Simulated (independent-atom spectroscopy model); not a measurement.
Simulated for a thin foil from relativistic binary-encounter-Bethe cross sections with tabulated yields, Coster-Kronig feeding and branching; no absorption or detector response. Only a fixed set of main lines is modelled (Kα, Kβ; from Sc Lℓ, Lη, Lα, Lβ1-4,6,15, Lγ1-3; from Gd Mα and Mβ, which are rough), and Siegbahn partners within 80 eV are merged at their weighted mean. Lines under 0.5 % are left out. Conditions: 80 keV beam, spectrum up to 20 keV.

Question: Which composition gives this spectrum?

```
energy (keV)  relative intensity
       0.525                51.6
       0.743                 3.3
       0.760                0.85
       0.851                45.0
       0.868                12.4
       0.940                 2.4
       1.482                 4.1
       1.542                 1.5
       1.694               100.0
       1.752                42.8
       1.775                0.55
       1.823                 5.9
       2.051                0.66
       7.472                39.7
       8.265                 5.4
      13.375                45.9
      14.958                 7.1
      15.185                0.82
```

In this model the signal per atom, relative to the largest, is 0.516 for the peak at 0.525, 0.899 for the peak at 0.851, 1.00 for the peak at 1.694.

A. Rb₃NiO₂
B. Rb₂Ni₂O₃
C. Rb₂Ni₃O
D. Rb₂NiO₂

Answer: D. Assignments: 0.525 O Kα1,2, 0.743 Ni Lℓ, 0.760 Ni Lη, 0.851 Ni Lα1,2, 0.868 Ni Lβ1, 0.940 Ni Lβ3,4, 1.482 Rb Lℓ, 1.542 Rb Lη, 1.694 Rb Lα1,2, 1.752 Rb Lβ1, 1.775 Rb Lβ6, 1.823 Rb Lβ3,4, 2.051 Rb Lγ2,3, 7.472 Ni Kα1,2, 8.265 Ni Kβ1,3, 13.375 Rb Kα1,2, 14.958 Rb Kβ1,3, 15.185 Rb Kβ2. Intensity over signal per atom gives O 51.6/0.516 ≈ 100, Ni 45.0/0.899 ≈ 50, Rb 100.0/1.00 ≈ 100, in the ratio 2 : 1 : 2.
